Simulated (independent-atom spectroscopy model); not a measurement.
# Angle-resolved photoemission from 16 nm AlAs on SiC

Model calculation of the angle-resolved photoelectron peak ratio of a uniform film on a substrate, with effective attenuation lengths from TPP-2M inelastic mean free paths (nominal band gaps) corrected for elastic scattering by the single-scattering albedo, Dirac-Hartree-Slater cross sections, magic-angle geometry in the dipole approximation. Angles are from the surface normal. Film AlAs (3.53 g/cm³) on SiC (3.21 g/cm³), photon energy 5414.7 eV, peaks As 2p3/2 (film) and Si 1s (substrate).

Attenuation lengths: 6.91 nm for the film peak in the film, 6.14 nm for the substrate peak in the film and 5.94 nm in the substrate.

The ratio is R = R∞·[1 − exp(−d/(L_f cos θ))]/exp(−d/(L_s cos θ)), with L_f and L_s the first two lengths and R∞ = 0.5594 the ratio of the bulk signals, which holds the third.

```
emission angle (°)  film/substrate ratio
                 0                  6.82
                10                  7.13
                20                  8.18
                30                  10.5
                40                  15.9
                45                  21.4
                50                  31.3
                55                  51.5
```
